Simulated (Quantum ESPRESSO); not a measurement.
**KAs$_{4}$ClO$_{6}$: field gradients at the nuclei**

```xyz
12
Lattice="5.2533 0.0000 0.0000 -2.6266 4.5495 0.0000 0.0000 0.0000 8.9458" Properties=species:S:1:pos:R:3 pbc="T T T"
K      0.0000     0.0000     4.4729
As     2.6266     1.5165     7.1168
As     0.0000     3.0330     1.8290
As     0.0000     3.0330     7.1168
As     2.6266     1.5165     1.8290
Cl     0.0000     0.0000     0.0000
O     -1.3133     2.2747     6.1355
O     -1.3133     2.2747     2.8103
O      2.6266     0.0000     6.1355
O      2.6266     0.0000     2.8103
O      1.3133     2.2747     6.1355
O      1.3133     2.2747     2.8103
```
Geometry: a computed entry of the Materials Project; it was not checked against measured cells. It is KAs4ClO6 in P6/mmm; whether this form has been observed was not checked. Stability against distortions was not tested. Forces on the atoms reach 0.63 eV/Å at this level.

Computed: field gradients by a PBE PAW density (pw.x of a modified build of Quantum ESPRESSO, JTH datasets) with the all-electron reconstruction of Petrilli and co-workers, 25 Ha, k-mesh 5×5×3 through Γ.

```json
[
 {"site": "K (atom 1)", "site symmetry": "6/mmm", "Vzz (10²¹ V/m²)": "1.08", "η_Q": "0.00", "∣C_Q∣ (MHz)": "1.52 (³⁹K)"},
 {"site": "As (atoms 2, 3, 4, 5)", "site symmetry": "3m", "Vzz (10²¹ V/m²)": "-22.47", "η_Q": "0.00", "∣C_Q∣ (MHz)": "171 (⁷⁵As)"},
 {"site": "Cl (atom 6)", "site symmetry": "6/mmm", "Vzz (10²¹ V/m²)": "-0.20", "η_Q": "0.00", "∣C_Q∣ (MHz)": "0.39 (³⁵Cl)"},
 {"site": "O (atoms 7, 8, 9, 10, 11, 12)", "site symmetry": "2mm", "Vzz (10²¹ V/m²)": "9.80", "η_Q": "0.87", "∣C_Q∣ (MHz)": "6.07 (¹⁷O)"}
]
```

Quadrupole moments taken as inputs (sizes, barn, from the tables of PySCF and pymatgen): ³⁹K 0.0585, ⁷⁵As 0.314, ³⁵Cl 0.0817, ¹⁷O 0.0256.

Convention: |Vzz| is the largest principal value, η_Q = (Vxx − Vyy)/Vzz, |C_Q| = |eQVzz/h|. Cores are frozen. Against all-electron runs on small test molecules, this scheme's |Vzz| missed by +10 % on K, −8 % on As, −3 to −9 % on Cl, −2 to +6 % on O.
